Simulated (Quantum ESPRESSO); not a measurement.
```
CELL_PARAMETERS angstrom
      3.22483    -2.78298     0.00000
      3.22483     2.78298     0.00000
     -2.72304     0.00000     4.88519
ATOMIC_POSITIONS crystal
  P  0.58004 0.81072 0.83356
  P  0.41996 0.18928 0.16644
  P  0.18928 0.41996 0.66644
  P  0.81072 0.58004 0.33356
  Ni 0.00000 0.50000 0.00000
  Ni 0.50000 0.00000 0.50000
```

The geometry is that of Materials Project entry mp-486, symmetrised and not relaxed again.

Q: What does norm-conserving PBEsol (Quantum ESPRESSO, 98 Ry, without SOC) give for the electronic structure near the Fermi level?

A: The PBEsol gap is 0.34 eV; at least one edge lies off the plotted path, at a point of the SCF mesh. The smallest direct gap is 0.45 eV. Another valence extremum on the path lies within 0.02 eV, too close to call. 

The runs are not spin-polarised; magnetic order was not tried.
